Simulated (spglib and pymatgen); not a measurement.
**PdS in P4₂/m**

Space group P4₂/m (No. 84); a = b = 6.472 Å, c = 6.636 Å, α = β = γ = 90.00°

```csv
atom,site,symmetry,x,y,z
Pd,4j,m..,0.4691,0.2574,0.0000
Pd,2e,-4..,0.0000,0.0000,0.2500
Pd,2c,2/m..,0.0000,0.5000,0.0000
S,8k,1,0.1935,0.3075,0.2284
```

Generate every atomic position in the conventional cell.

16 atoms, in fractional coordinates:

```
atom       x       y       z
----  ------  ------  ------
Pd    0.2574  0.5309  0.5000
Pd    0.4691  0.2574  0.0000
Pd    0.5309  0.7426  0.0000
Pd    0.7426  0.4691  0.5000
Pd    0.0000  0.0000  0.2500
Pd    0.0000  0.0000  0.7500
Pd    0.0000  0.5000  0.0000
Pd    0.5000  0.0000  0.5000
S     0.1935  0.3075  0.2284
S     0.1935  0.3075  0.7716
S     0.3075  0.8065  0.2716
S     0.3075  0.8065  0.7284
S     0.6925  0.1935  0.2716
S     0.6925  0.1935  0.7284
S     0.8065  0.6925  0.2284
S     0.8065  0.6925  0.7716
```

Coordinates from mp-20250 of the Materials Project (computed, not measured). Analysis: spglib and pymatgen, 0.01 Å.
